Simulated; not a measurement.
Relaxed structure of CF3 on the (100) surface of Si3N4, its top face closed with OH (H on the anions), its bottom face closed with OH (H on the anions), one molecule per 44.4 Å² (the molecule's atoms stand last):

```xyz
44
Lattice="5.8226 0.0000 0.0000 0.0000 7.6192 0.0000 0.0000 0.0000 28.3315" Properties=species:S:1:pos:R:3 pbc="T T T"
Si    2.1835    4.0309   10.2577
Si    5.0948    4.0309   10.2577
N     0.7278    0.0000   10.7388
N     3.6391    0.0000   10.7388
N     0.7278    4.8389   10.7612
N     3.6391    4.8389   10.7612
N     2.1835    2.4388   10.9584
N     5.0948    2.4388   10.9584
Si    0.7278    1.5988   11.4064
Si    3.6391    1.5988   11.4064
Si    0.7278    6.2417   11.7896
Si    3.6391    6.2417   11.7896
N     2.1835    6.2097   12.7411
N     5.0948    6.2097   12.7411
N     0.7036    1.4490   13.1391
N     3.6163    1.4495   13.1391
Si    2.1623    1.3821   14.0931
Si    5.0736    1.3826   14.0951
Si    2.1776    6.0010   14.4735
Si    5.0883    6.0014   14.4733
N     0.7203    5.1596   14.9432
N     3.6325    5.1589   14.9423
N     2.1672    2.7596   15.1637
N     5.0788    2.7589   15.1717
N     2.1760   -0.0180   15.0872
N     5.0869   -0.0179   15.0881
Si    0.7150    3.5661   15.6292
Si    3.6245    3.5662   15.6318
O     2.1015    3.9390    8.6001
O     5.0127    3.9393    8.6000
H     2.9762    3.8534    8.1724
H     5.8873    3.8534    8.1722
H     1.3451    7.5048    9.9357
H     4.2557    7.5047    9.9351
H     2.0425    0.1284   16.0828
H     4.9504    0.1280   16.0834
O     0.8058    3.6765   17.2908
O     3.6848    3.6776   17.2922
H    -0.0572    3.7988   17.7328
H     2.7993    3.7737   17.6970
C     4.9956    3.7094   20.1729
F     6.0447    4.0340   20.9252
F     3.9587    4.5051   20.4231
F     4.6701    2.4297   20.3245
```

Theory: DFT PBE+D3(BJ), scalar-relativistic, plane waves, PAW. Cutoff 420 eV; k points 3×2×1 on the computed 44-atom cell (Γ-centred); Gaussian smearing, width 0.05 eV; collinear spin. The cell repeats along c with a dipole correction in the vacuum.

The slab and the molecular layer are also computed alone at these places.

Q: How does the adsorption energy per molecule split into interaction and deformation?

A: E_ads = -0.153 eV: interaction of the rigid parts -0.098 eV, deformation of the slab -0.046 eV, deformation of the molecule with its lateral interactions -0.008 eV.

Q: How much charge moves across the plane at z = 18.95 Å, midway between slab and molecule?

A: No net charge (under 0.01 e); half the integral of |Δρ| is 0.02 e.

Q: How does the density difference (whole less rigid parts, positive where electrons gather), summed over the plane, run along c?

A:
```json
{"z (Å)": "6.20", "Δρ (e/Å)": "0.000"}
{"z (Å)": "6.49", "Δρ (e/Å)": "0.000"}
{"z (Å)": "6.64", "Δρ (e/Å)": "0.000"}
{"z (Å)": "6.94", "Δρ (e/Å)": "0.000"}
{"z (Å)": "7.23", "Δρ (e/Å)": "0.000"}
{"z (Å)": "7.38", "Δρ (e/Å)": "0.000"}
{"z (Å)": "7.67", "Δρ (e/Å)": "0.000"}
{"z (Å)": "7.97", "Δρ (e/Å)": "0.000"}
{"z (Å)": "8.12", "Δρ (e/Å)": "0.000"}
{"z (Å)": "8.41", "Δρ (e/Å)": "0.000"}
{"z (Å)": "8.71", "Δρ (e/Å)": "0.000"}
{"z (Å)": "8.85", "Δρ (e/Å)": "0.000"}
{"z (Å)": "9.15", "Δρ (e/Å)": "0.000"}
{"z (Å)": "9.44", "Δρ (e/Å)": "0.000"}
{"z (Å)": "9.74", "Δρ (e/Å)": "0.000"}
{"z (Å)": "9.89", "Δρ (e/Å)": "0.000"}
{"z (Å)": "10.18", "Δρ (e/Å)": "0.000"}
{"z (Å)": "10.48", "Δρ (e/Å)": "0.000"}
{"z (Å)": "10.62", "Δρ (e/Å)": "0.000"}
{"z (Å)": "10.92", "Δρ (e/Å)": "0.000"}
{"z (Å)": "11.21", "Δρ (e/Å)": "0.000"}
{"z (Å)": "11.36", "Δρ (e/Å)": "0.000"}
{"z (Å)": "11.66", "Δρ (e/Å)": "0.000"}
{"z (Å)": "11.95", "Δρ (e/Å)": "0.000"}
{"z (Å)": "12.10", "Δρ (e/Å)": "0.000"}
{"z (Å)": "12.40", "Δρ (e/Å)": "0.000"}
{"z (Å)": "12.69", "Δρ (e/Å)": "0.000"}
{"z (Å)": "12.84", "Δρ (e/Å)": "0.000"}
{"z (Å)": "13.13", "Δρ (e/Å)": "0.000"}
{"z (Å)": "13.43", "Δρ (e/Å)": "0.000"}
{"z (Å)": "13.58", "Δρ (e/Å)": "0.000"}
{"z (Å)": "13.87", "Δρ (e/Å)": "0.000"}
{"z (Å)": "14.17", "Δρ (e/Å)": "0.000"}
{"z (Å)": "14.31", "Δρ (e/Å)": "0.000"}
{"z (Å)": "14.61", "Δρ (e/Å)": "0.000"}
{"z (Å)": "14.90", "Δρ (e/Å)": "0.000"}
{"z (Å)": "15.20", "Δρ (e/Å)": "0.000"}
{"z (Å)": "15.35", "Δρ (e/Å)": "0.000"}
{"z (Å)": "15.64", "Δρ (e/Å)": "0.000"}
{"z (Å)": "15.94", "Δρ (e/Å)": "-0.001"}
{"z (Å)": "16.08", "Δρ (e/Å)": "-0.001"}
{"z (Å)": "16.38", "Δρ (e/Å)": "-0.002"}
{"z (Å)": "16.67", "Δρ (e/Å)": "-0.003"}
{"z (Å)": "16.82", "Δρ (e/Å)": "-0.003"}
{"z (Å)": "17.12", "Δρ (e/Å)": "-0.003"}
{"z (Å)": "17.41", "Δρ (e/Å)": "-0.001"}
{"z (Å)": "17.56", "Δρ (e/Å)": "-0.002"}
{"z (Å)": "17.85", "Δρ (e/Å)": "-0.001"}
{"z (Å)": "18.15", "Δρ (e/Å)": "0.003"}
{"z (Å)": "18.30", "Δρ (e/Å)": "0.004"}
{"z (Å)": "18.59", "Δρ (e/Å)": "0.006"}
{"z (Å)": "18.89", "Δρ (e/Å)": "0.004"}
{"z (Å)": "19.04", "Δρ (e/Å)": "0.003"}
{"z (Å)": "19.33", "Δρ (e/Å)": "0.001"}
{"z (Å)": "19.63", "Δρ (e/Å)": "-0.003"}
{"z (Å)": "19.77", "Δρ (e/Å)": "-0.003"}
{"z (Å)": "20.07", "Δρ (e/Å)": "0.001"}
{"z (Å)": "20.36", "Δρ (e/Å)": "-0.001"}
{"z (Å)": "20.66", "Δρ (e/Å)": "0.001"}
{"z (Å)": "20.81", "Δρ (e/Å)": "0.002"}
{"z (Å)": "21.10", "Δρ (e/Å)": "0.001"}
{"z (Å)": "21.40", "Δρ (e/Å)": "0.000"}
{"z (Å)": "21.54", "Δρ (e/Å)": "0.000"}
{"z (Å)": "21.84", "Δρ (e/Å)": "0.000"}
{"z (Å)": "22.13", "Δρ (e/Å)": "0.000"}
{"z (Å)": "22.28", "Δρ (e/Å)": "0.000"}
{"z (Å)": "22.58", "Δρ (e/Å)": "0.000"}
{"z (Å)": "22.87", "Δρ (e/Å)": "0.000"}
{"z (Å)": "23.02", "Δρ (e/Å)": "0.000"}
{"z (Å)": "23.31", "Δρ (e/Å)": "0.000"}
```

Wall time of the runs, where recorded: PBE+D3(BJ) cell relaxation (14 atoms), 38 s on 4 threads; PBE+D3(BJ) single point (3 runs, 4 to 44 atoms), 25 s to 2.9 min each on 4 threads; PBE+D3(BJ) relaxation (4 runs, 4 to 44 atoms), 68 s to 51 min each on 1 to 4 threads. They ran on various AMD EPYC and Intel Xeon processors (where recorded). Launch command of the longest: `dft run input.yaml --threads 4 --pin off --max-ram 10240MiB --backend cpu --events-out ev --progress --plain --runs-dir out`. Each time covers all that its run computed. Some hosts were shared with other jobs. The program was a development build.
